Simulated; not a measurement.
Rigid (100) slab of Mo, space group Im-3m (No. 229):

```
Mo
1.0
     3.12931    0.00000    0.00000
     0.00000    3.12931    0.00000
     0.00000    0.00000   23.25861
Mo
5
Direct
  0.50000 0.50000 0.36546
  0.00000 0.00000 0.43273
  0.50000 0.50000 0.49830
  0.00000 0.00000 0.56817
  0.50000 0.50000 0.62744
```

These are results of DFT PBEsol, scalar-relativistic, plane waves, PAW, not measurements. Cutoff 420 eV; k points 9×9×1 on the computed 6-atom cell (Γ-centred); Gaussian smearing, width 0.10 eV; no spin polarisation. A dipole correction removes the field between periodic images along c.

An adatom of F is held over the places (i/4, j/4) of the 1×1 surface cell, counted from the highest atom (Mo), and only its height relaxes; one adatom per 9.8 Å².

Heights over the highest slab atom in Å:

```
i j=0   j=1   j=2   j=3
0  1.84  1.71  1.42  1.71
1  1.71  1.58  1.35  1.58
2  1.42  1.35  1.31  1.35
3  1.71  1.58  1.35  1.58
```

(1) Among these places, where is the adatom most and least stable, and how far apart in energy?

Spin polarisation was left out, and a magnetic state may lie lower.

## Answers

(1) Lowest at (i, j) = (0, 2), (2, 0); highest at (2, 2), 1.08 eV above. All energies in eV:

| i | j=0 | j=1 | j=2 | j=3 |
| --- | --- | --- | --- | --- |
| 0 | 0.18 | 0.24 | 0.00 | 0.24 |
| 1 | 0.24 | 0.41 | 0.47 | 0.41 |
| 2 | 0.00 | 0.47 | 1.08 | 0.47 |
| 3 | 0.24 | 0.41 | 0.47 | 0.41 |

Wall time of the runs, where recorded: PBEsol cell relaxation, 3 s on 2 threads of Intel Xeon 6975P-C (Granite Rapids); PBEsol relaxation (7 runs, 5 to 6 atoms), 32 to 91 s each on 1 to 2 threads of Arm Neoverse V2. Each time covers all that its run computed. The hosts were shared, so the times are rough. The program was a development build.
